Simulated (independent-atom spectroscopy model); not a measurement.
**X-ray reflectivity of Au / LiF / MgO**

Simulated: specular X-ray reflectivity by Parratt recursion with Névot-Croce roughness and Henke factors; no beam divergence or background; θ is the grazing angle of incidence, not 2θ. Photon energy 6930.3 eV; layers from the top.

```
layer  density (g/cm³)  thickness (nm)  roughness of its top (nm)
   Au            17.95            2.44                       0.43
  LiF             2.42            3.92                       0.81
  MgO             3.58       substrate                       0.23
```

| θ (°) | log₁₀ R |
| --- | --- |
| 0.1 | -0.02 |
| 0.15 | -0.04 |
| 0.2 | -0.05 |
| 0.25 | -0.07 |
| 0.3 | -0.12 |
| 0.35 | -0.43 |
| 0.4 | -0.55 |
| 0.45 | -0.63 |
| 0.5 | -0.70 |
| 0.55 | -0.76 |
| 0.6 | -0.83 |
| 0.65 | -0.90 |
| 0.7 | -0.98 |
| 0.75 | -1.06 |
| 0.8 | -1.14 |
| 0.85 | -1.24 |
| 0.9 | -1.34 |
| 0.95 | -1.44 |
| 1 | -1.55 |
| 1.05 | -1.67 |
| 1.1 | -1.79 |
| 1.15 | -1.91 |
| 1.2 | -2.03 |
| 1.25 | -2.15 |
| 1.3 | -2.26 |
| 1.35 | -2.37 |
| 1.4 | -2.47 |
| 1.45 | -2.57 |
| 1.5 | -2.66 |
| 1.55 | -2.76 |
| 1.6 | -2.85 |
| 1.65 | -2.95 |
| 1.7 | -3.06 |
| 1.75 | -3.18 |
| 1.8 | -3.32 |
| 1.85 | -3.46 |
| 1.9 | -3.61 |
| 1.95 | -3.77 |
| 2 | -3.91 |
| 2.05 | -4.02 |
| 2.1 | -4.08 |
| 2.15 | -4.11 |
| 2.2 | -4.10 |
| 2.25 | -4.09 |
| 2.3 | -4.09 |
| 2.35 | -4.10 |
| 2.4 | -4.12 |
| 2.45 | -4.17 |
| 2.5 | -4.23 |
| 2.55 | -4.31 |
| 2.6 | -4.41 |
| 2.65 | -4.52 |
| 2.7 | -4.64 |
| 2.75 | -4.76 |
| 2.8 | -4.87 |
| 2.85 | -4.94 |
| 2.9 | -4.98 |
| 2.95 | -4.98 |
| 3 | -4.98 |
| 3.05 | -4.97 |

The reflectivity stays below one half from 0.35° on. Away from its ends the grid shows no minima deeper than 0.02 in log₁₀ R, and log₁₀ R is -5.0 at 3.05°.
